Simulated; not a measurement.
CoCl₂:
```
CoCl2
1.0
    1.76727     1.02033     5.78431
   -1.76727     1.02033     5.78431
    0.00000    -2.04067     5.78431
Co Cl
1 2
Direct
  0.00000   0.00000   0.00000
  0.74280   0.74280   0.74280
  0.25720   0.25720   0.25720
```
The run started spin-polarised and ended ferromagnetic, with 3.0 μB per formula unit.

Relaxed with r²SCAN+D4 (plane waves, PAW). Indices refer to the conventional cell of R-3m, a = 3.5345 Å, b = 3.5345 Å, c = 17.3529 Å, α = 90.00°, β = 90.00°, γ = 120.00°.

Task: Simulate the powder diffraction pattern (Cu Kα, λ = 1.54184 Å; lines above 1 %) up to 2θ = 90°.

Result: Simulated powder pattern, Cu Kα, λ = 1.54184 Å (kinematic, ideal powder, no thermal factors, no anomalous dispersion; the 30 strongest lines at most, above 1 %, up to 2θ = 90°):

```json
[
 {"2θ (°)": "15.32", "d (Å)": "5.784", "I/Imax (%)": "87", "hkl": "(0003)"},
 {"2θ (°)": "29.63", "d (Å)": "3.014", "I/Imax (%)": "34", "hkl": "(1 0 -1 1)"},
 {"2θ (°)": "35.91", "d (Å)": "2.501", "I/Imax (%)": "100", "hkl": "(1 0 -1 4)"},
 {"2θ (°)": "39.24", "d (Å)": "2.296", "I/Imax (%)": "9.7", "hkl": "(0 1 -1 5)"},
 {"2θ (°)": "47.14", "d (Å)": "1.928", "I/Imax (%)": "1.1", "hkl": "(0009)"},
 {"2θ (°)": "47.18", "d (Å)": "1.926", "I/Imax (%)": "18", "hkl": "(1 0 -1 7)"},
 {"2θ (°)": "51.65", "d (Å)": "1.770", "I/Imax (%)": "30", "hkl": "(0 1 -1 8)"},
 {"2θ (°)": "51.73", "d (Å)": "1.767", "I/Imax (%)": "32", "hkl": "(1 1 -2 0)"},
 {"2θ (°)": "54.27", "d (Å)": "1.690", "I/Imax (%)": "17", "hkl": "(1 1 -2 3)"},
 {"2θ (°)": "60.75", "d (Å)": "1.525", "I/Imax (%)": "3.9", "hkl": "(0 2 -2 1)"},
 {"2θ (°)": "64.43", "d (Å)": "1.446", "I/Imax (%)": "4.4", "hkl": "(0 0 0 12)"},
 {"2θ (°)": "64.57", "d (Å)": "1.443", "I/Imax (%)": "15", "hkl": "(0 2 -2 4)"},
 {"2θ (°)": "66.70", "d (Å)": "1.402", "I/Imax (%)": "7.4", "hkl": "(0 1 -1 11)"},
 {"2θ (°)": "66.80", "d (Å)": "1.400", "I/Imax (%)": "1.8", "hkl": "(2 0 -2 5)"},
 {"2θ (°)": "72.56", "d (Å)": "1.303", "I/Imax (%)": "1.5", "hkl": "(1 1 -2 9)"},
 {"2θ (°)": "72.59", "d (Å)": "1.302", "I/Imax (%)": "4.4", "hkl": "(0 2 -2 7)"},
 {"2θ (°)": "76.12", "d (Å)": "1.251", "I/Imax (%)": "8.7", "hkl": "(2 0 -2 8)"},
 {"2θ (°)": "83.58", "d (Å)": "1.157", "I/Imax (%)": "1.6", "hkl": "(0 0 0 15)"},
 {"2θ (°)": "83.80", "d (Å)": "1.154", "I/Imax (%)": "2.9", "hkl": "(2 1 -3 1)"},
 {"2θ (°)": "87.08", "d (Å)": "1.119", "I/Imax (%)": "11", "hkl": "(1 1 -2 12)"},
 {"2θ (°)": "87.20", "d (Å)": "1.118", "I/Imax (%)": "13", "hkl": "(2 1 -3 4)"},
 {"2θ (°)": "89.14", "d (Å)": "1.098", "I/Imax (%)": "3.3", "hkl": "(2 0 -2 11)"},
 {"2θ (°)": "89.24", "d (Å)": "1.098", "I/Imax (%)": "1.5", "hkl": "(1 2 -3 5)"}
]
```

The workflow started from a Materials Project entry (that database holds measured and hypothetical structures alike); the Crystallography Open Database files this formula in space group No. 166, but the cells were not matched. Whether it is the stable phase at ambient conditions was not checked. Symmetry was held in the r²SCAN+D4 relaxation; whether a distortion lowers the energy is not shown. Magnetic state: ferromagnetic, the only order run, not a proven ground state. The cell computed holds one magnetic atom, so no antiferromagnetic order was within reach. Other orbital occupations within this spin state were not tried. No Hubbard U is applied.

Potentials: the later of the program's two PAW sets.
